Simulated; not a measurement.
Relaxed-ion elastic tensor of ZrSiO₄ in space group I4_1/amd (No. 141; Zr on 4a, Si on 4b, O on 16h) in GPa (Voigt order), r²SCAN (plane waves, PAW); density 4.63 g/cm³, 10.95 Å³ per atom.

|  | 1 | 2 | 3 | 4 | 5 | 6 |
|---|---|---|---|---|---|---|
| 1 | 418 | 66.0 | 154 | 0.0 | 0.0 | 0.0 |
| 2 | 66.0 | 418 | 154 | 0.0 | 0.0 | 0.0 |
| 3 | 154 | 154 | 480 | 0.0 | 0.0 | 0.0 |
| 4 | 0.0 | 0.0 | 0.0 | 110 | 0.0 | 0.0 |
| 5 | 0.0 | 0.0 | 0.0 | 0.0 | 110 | 0.0 |
| 6 | 0.0 | 0.0 | 0.0 | 0.0 | 0.0 | 49.0 |

Task: Is the crystal mechanically stable?

Result: Yes: the smallest eigenvalue of C is 49.0 GPa.

Task: Work out the Voigt, Reuss and Hill averages.

Result: K_V = 229, K_R = 223, K_H = 226; G_V = 116, G_R = 96.5, G_H = 106 GPa.

Task: Give Young's modulus, Poisson's ratio, Pugh's ratio and the universal anisotropy index.

Result: E = 9KG/(3K + G) = 276 GPa; ν = 0.30; K/G = 2.13 (ductile by the Pugh limit of 1.75); A_U = 5G_V/G_R + K_V/K_R − 6 = 1.05.

Task: Estimate the sound speeds and the Debye temperature.

Result: v_l = √((K + 4G/3)/ρ) = 8910 m/s, v_t = √(G/ρ) = 4790 m/s, mean 5350 m/s; Θ = (h/k)(3n/4πV)^(1/3) v_m = 718 K.

Task: Solve the Christoffel equation for the three sound speeds along x, y, z.

Result: Eigenvalues of C_ijkl n_j n_l equal ρv². In km/s, slowest first: x 3.25, 4.87, 9.49; y 3.25, 4.87, 9.49; z 4.87, 4.87, 10.17.

Task: How much does each axis shrink under pressure?

Result: Linear compressibilities β_i = Σ_j S_ij (j = 1 to 3): x 1.8, y 1.8, z 0.95 per TPa.

The cell was relaxed with r²SCAN under the symmetry of its start; of distortions, only those at the zone centre were tested. No spin polarisation was allowed.

Potentials: the later of the program's two PAW sets.
